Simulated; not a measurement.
## SnBi5O2: a first pass over candidate cells

Computed with DFT PBE, scalar-relativistic, plane waves, PAW. The screen uses 420 eV, coarse Γ-centred meshes (up to 0.6 Å⁻¹ on the start cell), Gaussian smearing of 0.2 eV, tolerances of 0.08 eV/Å and 0.8 GPa and 16 steps at most, with the symmetry of each start kept. No spin polarisation. Energies are free energies per atom, good to about 0.1 eV/atom between metallic cells, end volumes are rough, and groups of ends are read at 0.1 Å.

The candidates are structure types from databases with the species swapped and random cells on Wyckoff sites, with guessed sizes.

```tsv
#	made from	sites	V start (Å³/atom)
1	random sites (P-62m)	Sn 1b; Bi 3f, 2c; O 2e	25.8
2	random sites (P3m1)	Sn 1a; Bi 3d, 1a, 1b; O 1c, 1a	29.7
3	random sites (R-3m)	Sn 3b; Bi 9d, 6c; O 6c	25.3
4	random sites (P6/mmm)	Sn 1b; Bi 4h, 1a; O 2d	30.7
5	Al5CuW2 cell (P4/mmm)	Sn 1b; Bi 4i, 1c; O 1a, 1d	23.7
6	random sites (F-43m)	Sn 4a; Bi 16e, 4d; O 4c, 4b	28.2
7	random sites (F-43m)	Sn 4b; Bi 16e, 4a; O 4c, 4d	28.2
8	random sites (I4/mmm)	Sn 2a; Bi 8i, 2b; O 4c	27.9
9	random sites (P4/mmm)	Sn 1d; Bi 4k, 1c; O 2f	24.4
10	random sites (P6mm)	Sn 1a; Bi 2b, 3c; O 2b	30.3
11	random sites (P6/mmm)	Sn 1b; Bi 2c, 3g; O 2d	25.7
12	random sites (P-3m1)	Sn 1b; Bi 3e, 2d; O 2d	26.4
13	random sites (P6mm)	Sn 1a; Bi 2b, 2b, 1a; O 2b	26.8
14	random sites (R-3m)	Sn 3a; Bi 9d, 6c; O 6c	30.8
15	random sites (P6mm)	Sn 1a; Bi 2b, 3c; O 1a, 1a	28.8
16	random sites (P-6m2)	Sn 1a; Bi 2g, 1d, 1f, 1e; O 2h	26.1
17	random sites (P4mm)	Sn 1b; Bi 4e, 1a; O 2c	24.9
18	random sites (P4/mmm)	Sn 1c; Bi 4l, 1b; O 1a, 1d	26.3
19	random sites (P4mm)	Sn 1b; Bi 4f, 1a; O 2c	29.3
20	random sites (P4/mmm)	Sn 1b; Bi 4o, 1a; O 1c, 1d	30.4
21	random sites (P6/mmm)	Sn 1b; Bi 4h, 1a; O 2c	29.2
```

Problem. Rank the ends, and say which starts fall together.

Solution. The lowest end, though stopped early, has space group R-3m (No. 166) and 27.1 Å³/atom; only candidate 14 reaches it. The lowest start before relaxing, candidate 5, ends 0.44 eV/atom higher, so unrelaxed energies would have misled. 3 other ends lie within 0.1 eV/atom of it, so the top isn't resolved yet.

| # | E start (eV/atom) | E end (eV/atom) | end group | V end (Å³/atom) | finished | same end as |
| --- | --- | --- | --- | --- | --- | --- |
| 14 | 1.25 | 0.00 | R-3m | 27.1 | stopped early | - |
| 12 | 3.74 | 0.02 | P-3m1 | 30.7 | yes | - |
| 13 | 3.82 | 0.03 | P6mm | 26.0 | stopped early | - |
| 4 | 1.10 | 0.09 | P6/mmm | 26.6 | yes | - |
| 21 | 1.84 | 0.11 | P6/mmm | 26.8 | yes | - |
| 10 | 2.49 | 0.12 | P6mm | 34.7 | yes | - |
| 19 | 5.14 | 0.24 | P4mm | 32.4 | yes | - |
| 1 | 5.10 | 0.30 | P-62m | 51.0 | yes | - |
| 16 | 1.07 | 0.30 | P-6m2 | 29.1 | stopped early | - |
| 2 | 2.30 | 0.30 | P3m1 | 37.4 | stopped early | - |
| 6 | 1.27 | 0.38 | F-43m | 34.4 | yes | - |
| 18 | 5.60 | 0.43 | P4/mmm | 35.9 | yes | - |
| 5 | 0.46 | 0.44 | P4/mmm | 25.2 | yes | - |
| 11 | 5.91 | 0.47 | P6/mmm | 35.9 | yes | - |
| 3 | 3.10 | 0.54 | R-3m | 47.6 | yes | - |
| 8 | 4.87 | 0.57 | I4/mmm | 38.4 | yes | - |
| 15 | 5.13 | 0.62 | P6mm | 29.7 | stopped early | - |
| 17 | 4.60 | 0.80 | P4mm | 30.9 | stopped early | - |
| 20 | 6.49 | 0.90 | P4/mmm | 38.2 | yes | - |
| 9 | 2.72 | 1.08 | P4/mmm | 35.5 | yes | - |
| 7 | 3.74 | 1.34 | F-43m | 56.0 | yes | - |

Energies count from the lowest end; groups are read at 0.1 Å. Cells stopped early, at the step cap or the time limit, are upper bounds. Ends are matched loosely, so a merged end can be a slightly distorted copy, and ends listed apart can be strained forms of one structure.

No dispersion correction is applied, so the spacing and binding between layers, chains or molecules are poorly described (P6mm), and this can change margins and order among such cells. These runs have no spin–orbit coupling, which can matter for Bi. A magnetic state wasn't ruled out in cells without spin, among them P6/mmm at 26.6 Å³/atom, P6/mmm at 26.8 Å³/atom, P6mm. The runs shown took about 21 CPU minutes on Intel(R) Xeon(R) 6975P-C (Granite Rapids), a shared host. Some structure types and database cells were kept out of the candidates from the start, so a known form may be missing.
